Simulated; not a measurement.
Computed with DFT PBE, scalar-relativistic, plane waves, PAW. Settings: cutoff 420 eV, Γ-centred meshes spaced at most about 0.3 Å⁻¹, and about 0.25 Å⁻¹ or finer for metals (2π included), Gaussian smearing. No spin polarisation.

Temperature and zero-point effects are left out.

Compare these two cells of LiYHg, each relaxed at this level.

A. Space group P4/mmm (No. 123), tetragonal, a = 3.534 Å, c = 5.557 Å. Li has 4 Hg at 2.50 Å and 2 Y at 2.78 Å; Y is surrounded by 2 Li at 2.78 Å and 4 Y at 3.53 Å; Hg has 4 Li at 2.50 Å.

B. Space group P4/mmm (No. 123), tetragonal, a = 4.218 Å, c = 5.251 Å. Li has 2 Hg at 2.63 Å; Y is surrounded by 4 Hg at 2.98 Å; Hg is surrounded by 2 Li at 2.63 Å and 4 Y at 2.98 Å.

Question: Which would you expect to be lower, and how large is the difference?

Answer: B is lower, by 108 meV/atom. A has space group P4/mmm (No. 123), 23.1 Å³/atom and no gap on its mesh; B has space group P4/mmm (No. 123), 31.1 Å³/atom and no gap. Counting all near atoms (those within 1.25 times the shortest distance at each site; a plus sign parts nearer from farther groups), A has Li 4+2, Y 2, Hg 4 and B has Li 2, Y 4, Hg 2+4. The lower one is the more open, so pressure narrows the difference. Both come from invented guesses.

Spin–orbit coupling, which can matter for Hg, is left out. Cells relaxed within their symmetry can be saddle points.
